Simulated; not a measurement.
An input:

Input:
```yaml
crystal:
  lattice:
    - [3.0250935673, 0.0, 0.0]
    - [-1.5125467836, 2.6198078781, 0.0]
    - [0.0, 0.0, 4.8049171119]
  atoms:
    - { symbol: Zr, position: [0.0, 0.0, 0.0] }
    - { symbol: Ti, position: [0.3333333333, 0.6666666667, 0.5] }
kpoints:
  mp_grid: { grid: [15, 15, 9] }
basis: { xc_grid: 2 }
hamiltonian:
  xc: lda
  pseudopotentials: { kind: paw }
scf:
  occupations: { method: gaussian, width: 0.1 }
relax:
  f_tol: 0.002
  max_steps: 60
  cell: { stress_tol: 0.015 }
output: { eigenvalues: true }
```

### Question
How many symmetry operations and irreducible k-points will the run report?

### Answer
12 operations, 135 of 2025 k-points.

### Question
With a cutoff of 420 eV, how many plane waves at Γ?

### Answer
725.

It took around 30 core-seconds (rough) on shared server cores.

Space group P-6m2. The workflow started from a Materials Project entry (that database holds measured and hypothetical structures alike); the Crystallography Open Database copy checked does not list it. With Zr and Ti taken as one species the cell has the higher symmetry P6_3/mmc, so it may be an ordered model of a mixed-site phase. Whether it is the stable phase at ambient conditions was not checked. The cell was relaxed with LDA under the symmetry of its start; its stability against distortions is not shown here. No spin polarisation was allowed.

Potentials: the later of the program's two PAW sets.

The program is a plane-wave DFT code.
